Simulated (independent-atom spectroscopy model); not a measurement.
X-ray reflectivity of GaAs / InP

Model calculation of the specular X-ray reflectivity by Parratt recursion with Névot-Croce roughness and Henke factors; no beam divergence or background; θ is the grazing angle of incidence, not 2θ. Photon energy 6930.3 eV; layers from the top.

```csv
layer,density (g/cm³),thickness (nm),roughness of its top (nm)
GaAs,5.1,3.41,0.34
InP,4.81,substrate,0.23
```

```
θ (°)  log₁₀ R
  0.1    -0.01
 0.15    -0.02
  0.2    -0.04
 0.25    -0.06
  0.3    -0.10
 0.35    -0.34
  0.4    -0.86
 0.45    -1.21
  0.5    -1.47
 0.55    -1.70
  0.6    -1.89
 0.65    -2.07
  0.7    -2.23
 0.75    -2.39
  0.8    -2.53
 0.85    -2.67
  0.9    -2.80
 0.95    -2.92
    1    -3.04
 1.05    -3.16
  1.1    -3.26
 1.15    -3.37
  1.2    -3.46
 1.25    -3.55
  1.3    -3.63
 1.35    -3.71
  1.4    -3.78
 1.45    -3.84
  1.5    -3.90
 1.55    -3.95
  1.6    -4.01
 1.65    -4.06
  1.7    -4.11
 1.75    -4.16
  1.8    -4.21
 1.85    -4.26
  1.9    -4.31
 1.95    -4.37
    2    -4.42
 2.05    -4.48
  2.1    -4.54
 2.15    -4.60
  2.2    -4.67
 2.25    -4.74
  2.3    -4.81
 2.35    -4.88
  2.4    -4.95
 2.45    -5.02
  2.5    -5.09
 2.55    -5.17
```

The reflectivity stays below one half from 0.35° on. Away from its ends the grid shows no minima deeper than 0.02 in log₁₀ R, and log₁₀ R is -5.2 at 2.55°.
